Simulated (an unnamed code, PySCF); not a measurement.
# Data sheet of H2As (SMILES [AsH2], multiplicity 2)

**Molecular properties.** Dipole moment: 0.19 D (B3LYP/def2-TZVPD, PySCF) [1]. Dipole moment: 0.23 D (PBE/def2-TZVPD, PySCF) [1]. Dipole moment: 0.30 D (r2SCAN/def2-TZVPD, PySCF) [1]. Dipole moment: 0.29 D (ωB97X/def2-TZVPD, PySCF) [1]. Mean static polarisability: 34.3 bohr³ (B3LYP/def2-TZVPD, PySCF) [1]. Mean static polarisability: 34.9 bohr³ (PBE/def2-TZVPD, PySCF) [1]. Mean static polarisability: 34.1 bohr³ (r2SCAN/def2-TZVPD, PySCF) [1]. Mean static polarisability: 34.1 bohr³ (ωB97X/def2-TZVPD, PySCF) [1]. Atomisation energy: 139.4 kcal/mol (CCSD(T)/CBS(cc-pVQZ,cc-pV5Z) + [CCSDT(Q) - CCSD(T)]/cc-pVQZ + [CCSDTQ - CCSDT(Q)]/cc-pVDZ, the unnamed code) [2]. Atomisation energy De: 582.7 kJ/mol (CCSD(T)/CBS(cc-pVQZ,cc-pV5Z), the unnamed code) [3]. Vertical electron affinity (to the singlet; negative means unbound): 1.29 eV (CCSD(T)/CBS(aug-cc-pVTZ,aug-cc-pVQZ), the unnamed code) [3].

[1] gas phase, geometry PBE0-D3(BJ)/def2-TZVPD. [2] electronic, to ground-state atoms. No spin-orbit coupling. [3] geometry B3LYP-D3(BJ)/def2-TZVP (unnamed code). Frozen core, no spin-orbit coupling.

Each value carries the errors of the level beside it; levels differ from row to row.
